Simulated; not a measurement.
# ThS2 in the AuTe2-type structure

Computed with an electronic-structure code (plane waves, PAW, 420 eV cutoff): PBEsol, scalar-relativistic, no spin polarisation, Γ-centred 6×6×4 mesh, 0.05 eV Gaussian smearing; PAW files: the program's generated set soft_2.

```yaml
crystal:
  lattice:
    - [3.62886, -2.09922, -0.11006]
    - [3.62886, 2.09922, -0.11006]
    - [-0.16758, 0.00000, 6.02285]
  atoms:
    - { symbol: Th, position: [0.00000, 0.00000, 0.00000] }
    - { symbol: S, position: [0.67726, 0.67726, 0.22311] }
    - { symbol: S, position: [0.32274, 0.32274, 0.77689] }
```

The start was a prototype's sites filled with these elements. The Crystallography Open Database lists the compound in space group Pnma, so this is a trial structure.

The run above is the reference. 

```tsv
keys changed	outcome	ΔE (meV/atom)	P (GPa)	gap on the mesh (eV)	cell moment (μB)	largest force component (eV/Å)	SCF iterations	rough core-seconds	new warnings
none (reference)	converged	0.0	0.0	2.77	–	0.006	–	–	–
kpoints.mp_grid.grid: [6, 6, 4] → [3, 3, 2]; basis.ecutwfc: 420 → "300 eV"	converged	40.8	0.1	2.87	–	0.030	7	1.2	cutoff below recommended
basis.ecutwfc: 420 → "800 eV"	converged	-0.9	0.0	2.77	–	0.007	7	14	–
scf.algorithm: "density_mixing"; accuracy: "high"	converged	0.0	0.0	2.77	–	0.006	9	10	–
scf.occupations.method: "gaussian" → "methfessel_paxton"	converged	0.0	0.0	2.77	–	0.006	7	8	–
```

These changes also left energy (to 0.1 meV/atom), pressure, gap, moment and forces as in the reference: crystal.symmetry: {"detect": false} | basis.ecutrho_ratio: 4 → 8 | scf.algorithm: "direct_min".

ΔE is the energy with the smearing extrapolated to zero. It is left out where the change alters the Hamiltonian or the spin treatment. The varied runs start from atomic densities (corrected by the program's trained start where that serves), with the default search for lower states unless a row changes it.

**Question.** What happens with these changes: hamiltonian.pseudopotentials: {"kind": "paw", "source": "jth"}; hamiltonian.hubbard: {"sites": [{"species": "Th", "l": "f", "u_eff": 8.0}], "double_counting": "fll"}?

**Answer.** outcome refused, SCF iterations 0, rough core-seconds 0.1. Message: inconsistent input (hamiltonian.pseudopotentials.source, hamiltonian.xc, hamiltonian.pseudopotentials.xc_functional): this build's library has no table of `source: jth` for `kind: paw` and the PBEsol files: it has one for `kind: paw` and the PBE files, or for `kind: paw` and the LDA files. Leave `source` out

Changing scf.algorithm only steers the path to self-consistency, so the energy stays within 0.5 meV/atom.

1 further run (cut off, refused for memory, with changed atoms or starts, or in doubt) is left out.

Of the reference: Semilocal functionals underestimate band gaps, commonly by a third or more. These numbers lack spin–orbit coupling.
